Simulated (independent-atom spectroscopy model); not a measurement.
**Y₅Mg: electron backscattering and penetration**

Material: Y₅Mg, density 4.082 g/cm³ (from a DFT-relaxed cell). Monte Carlo simulation with 6000 electron tracks, free-atom Dirac elastic cross sections and the Joy-Luo stopping power; no straggling, secondaries or channelling.

Beam tilt 0° from the normal.

```tsv
beam (keV)	backscatter coefficient	mean exit energy / beam energy	depth holding 99 % of tracks (nm)	median deposition depth (nm)	radius holding 90 % of exits (nm)
2	0.35	0.70	68	20	32
25	0.34	0.72	3300	1000	1800
50	0.36	0.72	11000	3200	5800
```

Run: 2.9 s of CPU time on 1 thread of Intel(R) Xeon(R) Processor @ 2.60GHz (shared host), peak memory 0.87 GiB.
